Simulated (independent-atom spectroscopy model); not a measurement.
Mg₃Al₂Cu₄: ion backscattering

Material: Mg₃Al₂Cu₄, density 4.713 g/cm³ (from a DFT-relaxed cell). Simulated ion backscattering from a thin film (Rutherford cross sections with L'Ecuyer screening, mean atomic weights, no energy loss or resonances); ideal resolution, and atoms about as light as the ion give no peak.

Conditions: 2.3 MeV ⁴He ions, scattering angle 150°.

```
energy (keV)  assignment  relative intensity  kinematic factor  cross section (b/sr)
        1237          Mg                12.4            0.5376                 0.154
        1316          Al                 9.8            0.5724                 0.183
        1818          Cu               100.0            0.7903                 0.936
```
